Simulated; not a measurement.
The relaxed structure here is a generated cell of PtSe2: the first start was made by a random draw of sites in a space group, and the end was not matched to a known phase here, so it may be hypothetical. Known forms of PtSe2 include space group No. 164.

One stationary structure of PtSe2. Space group P222₁ (No. 17). The numbers are results of PBE (plane waves to 420 eV, PAW, scalar-relativistic), not measurements.

```cif
data_Pt2Se4
_chemical_formula_sum 'Pt2 Se4'
_space_group_name_H-M_alt 'P2221'
_space_group_IT_number 17
_space_group_name_Hall 'P 2c 2'
_cell_length_a 3.72055
_cell_length_b 3.94042
_cell_length_c 8.76124
_cell_angle_alpha 90.000
_cell_angle_beta 90.000
_cell_angle_gamma 90.000
loop_
_atom_site_label
_atom_site_type_symbol
_atom_site_symmetry_multiplicity
_atom_site_Wyckoff_symbol
_atom_site_fract_x
_atom_site_fract_y
_atom_site_fract_z
_atom_site_occupancy
Pt1 Pt 2 c 0.00000 0.13108 0.75000 1
Se1 Se 2 d 0.50000 0.38713 0.25000 1
Se2 Se 2 a 0.29588 0.00000 0.00000 1
```

- Volume per atom = 21.41 Å³
- Band gap = zero (metallic)
- Density of states at the Fermi level = about 0.51 states/eV/atom (0.05 eV Fermi–Dirac broadening, 13×12×6 k-mesh)
- Shortest distances = Pt–Se 2.51 Å; Se–Se 2.78 Å
- k-mesh = 13×12×6

Band energies at high-symmetry points (eV from the Fermi level; labels of this space group; no spin-orbit coupling), from −5 eV up to 5.0 eV:

```tsv
point	energies
Γ	-4.10 -4.08 -3.49 -3.32 -3.30 -3.29 -2.96 -2.83 -2.82 -2.45 -2.24 -2.22 -1.96 -1.76 -1.60 -1.12 -0.69 -0.51 0.30 2.15 2.50
X	-3.81 -3.39 -3.21 -2.41 -2.38 -2.37 -2.29 -2.11 -1.85 -0.73 -0.22 0.54 1.32 1.96 2.39 3.00 3.91 4.13
S	-4.98 -4.30 -4.00 -3.89 -2.95 -2.88 -2.83 -2.23 -2.12 -2.05 -1.93 -1.74 -1.61 -1.57 -1.35 -1.05 0.49 1.51 2.93 3.46 4.91
Y	-4.92 -4.80 -4.75 -3.84 -3.61 -2.85 -2.72 -2.43 -2.39 -2.33 -2.00 -1.78 -1.44 0.18 0.91 1.66 2.04 2.38 3.57 4.65 4.82
Z	-4.11 -4.11 -3.72 -3.72 -3.19 -3.19 -2.79 -2.79 -2.63 -2.63 -2.12 -2.12 -1.96 -1.96 -1.26 -1.26 -0.49 -0.49 1.05 1.05 3.52 3.52
U	-4.62 -4.62 -2.84 -2.84 -2.13 -2.13 -1.56 -1.56 -1.27 -1.27 0.12 0.12 1.35 1.35 2.16 2.16 4.53 4.53
R	-4.67 -4.67 -3.68 -3.68 -3.20 -3.20 -2.55 -2.55 -2.15 -2.15 -1.90 -1.90 -1.77 -1.77 -1.12 -1.12 0.93 0.93 3.62 3.62
T	-4.77 -4.77 -4.64 -4.64 -2.54 -2.54 -2.46 -2.46 -1.98 -1.98 -0.27 -0.27 0.53 0.53 1.48 1.48 2.06 2.06 4.80 4.80
```

No spin polarisation in the result.

It was reached from a disturbed copy of a P4/mmm (No. 123) cell, against which it lies -0.10 eV/atom.
